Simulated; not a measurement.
CdSiN2:
```cif
data_Cd3N6Si3
_chemical_formula_sum 'Cd3 Si3 N6'
_space_group_name_H-M_alt 'R-3m :H'
_space_group_IT_number 166
_space_group_name_Hall '-R 3 2"'
_cell_length_a 2.92141
_cell_length_b 2.92141
_cell_length_c 16.62612
_cell_angle_alpha 90.000
_cell_angle_beta 90.000
_cell_angle_gamma 120.000
loop_
_atom_site_label
_atom_site_type_symbol
_atom_site_symmetry_multiplicity
_atom_site_Wyckoff_symbol
_atom_site_fract_x
_atom_site_fract_y
_atom_site_fract_z
_atom_site_occupancy
Cd1 Cd 3 a 0.00000 0.00000 0.00000 1
Si1 Si 3 b 0.00000 0.00000 0.50000 1
N1 N 6 c 0.00000 0.00000 0.22553 1
```
(The calculation used a cell of 4 atoms; values per cell refer to that cell.)

Relaxed at zero pressure with the unnamed program at the PBE level (PAW).

Task: The volume is lowered by 6 % and shape and atoms relax at that volume. What pressure results, and how do the axes share the change?

Result: 14.1 GPa; a -1.9 %, b -1.9 %, c -2.3 %; the energy rises by 25 meV/atom.

Task: The gap sampled on the k-mesh is 0.99 eV before. And after?

Result: 1.52 eV.

Task: Give the new structure.

Result: 
Space group R-3m, hexagonal axes (No. 166); a = b = 2.865 Å, c = 16.249 Å, α = β = 90.00°, γ = 120.00°

| atom | site | symmetry | x | y | z |
|---|---|---|---|---|---|
| Cd | 3a | -3m | 0.0000 | 0.0000 | 0.0000 |
| Si | 3b | -3m | 0.0000 | 0.0000 | 0.5000 |
| N | 6c | 3m | 0.0000 | 0.0000 | 0.2265 |

The phase is kept; no other phase was compared at this pressure.

The start of the workflow was typed in or built on a structure type; neither database checked (COD, Materials Project) lists it. Whether it is the stable phase at ambient conditions was not checked. Symmetry was held in the PBE relaxation; whether a distortion lowers the energy is not shown. Spin–orbit coupling is left out wherever it is not named.

Potentials: the earlier of the program's two PAW sets.
